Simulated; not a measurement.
## What DFT gives for ZnSnSb2

```
Sn Zn Sb
1.0
     5.02306    4.05453    0.00000
     5.02306   -4.05453    0.00000
     0.00000    0.00000   -6.01114
Sn Zn Sb
2 2 4
Direct
  0.76858 0.23142 0.75000
  0.23142 0.76858 0.25000
  0.50000 0.50000 0.00000
  0.50000 0.50000 0.50000
  0.31534 0.03424 0.75000
  0.68466 0.96576 0.25000
  0.03424 0.31534 0.25000
  0.96576 0.68466 0.75000
```

The numbers come from plane-wave PAW DFT: PBE, no spin polarisation, 420 eV, 6×6×6 Γ-centred k points, fermi-dirac occupations (width 0.1 eV). Nothing was relaxed.

Question: Where is the largest force?

Answer: The largest is on Sn1 (and as large on other atoms): 1.23 eV/Å, components (0.00, 1.23, 0.00). It makes 145° with the line to a nearest neighbour, Zn3 at 2.65 Å, pointing away from it.

Question: Is it stable against the elements?

Answer: 0.43 eV an atom against the elements' usual phases (free molecules for gases, crystals otherwise, with no correction for O₂ or N₂), so at this geometry it isn't bound against them. Relaxing would lower it.

Question: What happens at the Fermi level?

Answer: It is a metal, with about 5.4 states/eV a cell as the mean within 0.25 eV of the Fermi level, mostly Sb p (69 %) and Sn p (13 %).

Question: Give the Bader charges.

Answer: Bader charges in e: Zn +0.05, Sn +0.13, Sb -0.09. In the mean Sn gives up most and Sb takes most.

Origin: a known structure type with other elements, at an estimated volume, so it need not be a known compound.

Cost: the run behind this (8 atoms in its input) took 2.7 min (wall time) on one thread (processor not recorded). The program was a development build.
